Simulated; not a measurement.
The cell of Al2SiF2 is invented: random cell by space group and Wyckoff sites (R3m, No. 160). The dimensions are guesses.

```xyz
5
Lattice="2.7826 1.6065 3.0729 -2.7826 1.6065 3.0729 0.0000 -3.2130 3.0729" Properties=species:S:1:pos:R:3 pbc="T T T"
Al    0.0000    0.0000    3.3310
Al    0.0000    0.0000    0.5060
Si    0.0000    0.0000    8.2007
F     0.0000    0.0000    6.0407
F     0.0000    0.0000    2.1227
```

Theory: DFT PBE, scalar-relativistic, plane waves, PAW. Cutoff 420 eV, Gaussian smearing, Γ-centred meshes. Cell and atoms relax first on a coarse mesh, the cell is then made exact in the group found at 0.06 to 0.08 Å, and last on a converged mesh; the steps can't lower the symmetry of their start. No spin polarisation.

A guess keeps its type if space group and coordination stay and the shape of the cell changes little (axis ratios within about 15 %, angles within 6°); the volume may change.

**Question.** Does this structure survive the relaxation?

**Answer.** It doesn't keep its type. The symmetry stays R3m (No. 160). The volume per atom shrinks by 0.7 %, from 16.5 to 16.4 Å³. The shortest distance goes from 1.21 Å (Al–F) to 1.70 Å (Si–F). The ratio c/a of the conventional cell changes by a factor of 1.61. Counting neighbours within 15 % of an atom's shortest distance, the start has Al 1/2, F 1, Si 1 and the end Al 1, F 1/2, Si 1. In detail, at the end Al on its first site has 1 F at 1.86 Å; around Si lies 1 F at 1.70 Å; F on its first site is surrounded by 1 Si at 1.70 Å; 2 more sites not described.

```xyz
5
Lattice="2.3687 1.3676 4.2122 -2.3687 1.3676 4.2122 0.0000 -2.7352 4.2122" Properties=species:S:1:pos:R:3 pbc="T T T"
Al    0.0000    0.0000    7.4241
Al    0.0000    0.0000   11.0969
Si    0.0000    0.0000    2.9942
F     0.0000    0.0000    4.6935
F     0.0000    0.0000    9.2838
```

The last run used a 12×12×12 mesh for its 5-atom cell and Gaussian smearing of 0.10 eV. A structure relaxed within its symmetry needn't be a true minimum. Another cell of the same search, in C2/m, lies 164 meV/atom lower, so this cell isn't the stable form at this level.

In counts of neighbours, a slash parts the counts of unlike sites.

Run times: 6 of the runs behind this (inputs of 5 atoms; 1 unconverged or failed) lasted 37 s to 8.2 min of wall time each (median 50 s), on 1 to 4 threads of Intel Xeon at 2.5 GHz (Skylake/Cascade Lake). Of these: PBE single point (2 runs), 39 to 40 s each on one thread; PBE cell relaxation (3 runs), 37 s to 8.2 min each on 1 to 4 threads. Launch command of the longest: `dft run input.yaml --threads 1 --pin off --max-ram 2560MiB --backend cpu --events-out ev --progress --plain --runs-dir out`. The times give a sense of scale, and aren't a controlled comparison. The hosts were shared, so the times are rough. The program was a development build.
